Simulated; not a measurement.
ZrS₂ (CdI2 type)

```
CELL_PARAMETERS angstrom
      3.67430     0.00000     0.00000
     -1.83715     3.18204     0.00000
      0.00000     0.00000     5.86030
ATOMIC_POSITIONS crystal
  Zr 0.00000 0.00000 0.00000
  S  0.33333 0.66667 0.24615
  S  0.66667 0.33333 0.75385
```

Two-dimensional scan of atom 3 (S, nearest neighbour Zr at 2.565 Å; its periodic images, 3.7 Å or more away, move with it): u runs along (1.000, 0.000, 0.000), v along (0.000, 1.000, 0.000) (Cartesian). Cell and other atoms are fixed.

All values below come from r2SCAN+rVV10 (plane waves to 500 eV, PAW, scalar-relativistic). k mesh 8×8×5 (Γ-centred), Fermi-Dirac smearing 0.05 eV. The energy includes the smearing's −TS. Points where atoms come too close for the PAW data are left out (x in tables, blank in figures). ZrS2 is run without spin polarisation. ZrS2 was relaxed with its symmetry unable to fall.

Changes of ΔE (meV/cell) from the point u = 0.000 Å, v = 0.000 Å when one coordinate moves alone (two changes are said to add if the coupling is within 5 % of the smaller one, nearly so within 20 %):

```tsv
point	change
u = 0.000 Å, v = -0.640 Å	591.2
u = 0.000 Å, v = -0.427 Å	313.5
u = 0.000 Å, v = -0.213 Å	92.3
u = -0.640 Å, v = 0.000 Å	1071.5
u = -0.427 Å, v = 0.000 Å	455.2
u = -0.213 Å, v = 0.000 Å	109.8
u = 0.213 Å, v = 0.000 Å	109.8
u = 0.427 Å, v = 0.000 Å	455.2
u = 0.640 Å, v = 0.000 Å	1071.5
u = 0.000 Å, v = 0.213 Å	127.4
u = 0.000 Å, v = 0.427 Å	602.9
```

**Question.** Do the two effects add at u = 0.427 Å, v = 0.213 Å? Give the computed change.

**Answer.** The sum of the single changes is 455.2 + (127.4) = 582.6; the calculation gives 379.6, so the coupling contributes -203.0 (over 20 % of the smaller single change, not additive).

**Question.** Do the two effects add at u = 0.213 Å, v = -0.213 Å? Give the computed change.

**Answer.** The sum of the single changes is 109.8 + (92.3) = 202.1; the calculation gives 258.1, so the coupling contributes 56.0 (over 20 % of the smaller single change, not additive).

**Question.** Do the two effects add at u = 0.640 Å, v = 0.213 Å? Give the computed change.

**Answer.** The sum of the single changes is 1071.5 + (127.4) = 1198.9; the calculation gives 731.4, so the coupling contributes -467.5 (over 20 % of the smaller single change, not additive).

(A displaced cell: forces are minus the slopes of the energy, force constants its curvatures, and phonons follow from these.)
